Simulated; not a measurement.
ZrSiO4 (zircon type, space group I4_1/amd)

```xyz
12
Lattice="-3.3387 3.3387 3.0117 3.3387 -3.3387 3.0117 3.3387 3.3387 -3.0117" Properties=species:S:1:pos:R:3 pbc="T T T"
O      3.3387     2.1117    -1.0863
O      3.3387     1.2271     2.5921
O      3.3387    -1.2271     2.5921
O      0.0000     1.2271     1.9255
O      1.2271     0.0000     4.0980
O      4.5658     0.0000     0.4196
O      2.1117     0.0000     0.4196
O      2.1117     3.3387     1.0863
Si     0.0000     0.0000     3.0117
Si     3.3387     0.0000     1.5059
Zr     0.0000     3.3387     1.5059
Zr     0.0000     0.0000     0.0000
```

Equation-of-state scan: isotropic scaling of the cell above, V₀ being its volume. The atoms relax within the cell's symmetry.

The numbers are results of PBE (plane waves to 420 eV, PAW, scalar-relativistic), not measurements. k mesh 6×6×6 (Γ-centred), Fermi-Dirac smearing 0.05 eV. Energies are smeared free energies. Stress and pressure are positive under compression. With the shape held, the modulus is that of even scaling; a crystal free to change shape is softer. ZrSiO4 is run without spin polarisation. ZrSiO4 was relaxed with its symmetry unable to fall. The zero of ΔE is the relaxed starting cell.

```tsv
V (Å³/atom)	ΔE (meV/atom)
10.519	withheld
10.654	18.3
10.788	10.1
10.922	4.4
11.056	1.1
11.191	0.0
11.325	1.0
11.459	4.0
11.594	8.8
11.728	15.3
11.862	23.4
```

### Question
Fit a third-order Birch-Murnaghan form (E₀, V₀, B₀, B₀′ free) to the given rows and predict ΔE at V = 10.519.

### Answer
Least squares on the 10 given rows: ΔE = E₀ + (9V₀B₀/16)·y²·[2 + (B₀′ − 4)y], y = (V₀/V)^(2/3) − 1, with V₀ = 11.191 Å³/atom, B₀ = 207.6 GPa (160.2 GPa = 1 eV/Å³; the term in eV is multiplied by 1000), B₀′ = 4.50, E₀ = 0.01 meV/atom; root-mean-square residual 0.02 meV/atom. At 10.519 the fit gives 29.3 meV/atom; the calculation gives 29.3 meV/atom, the same to the digits shown. For the pressure the fit gives 14.8 GPa against the computed 14.8 GPa.

(A scan under strain: stresses follow from slopes of the energy per volume, elastic moduli from its curvatures.)
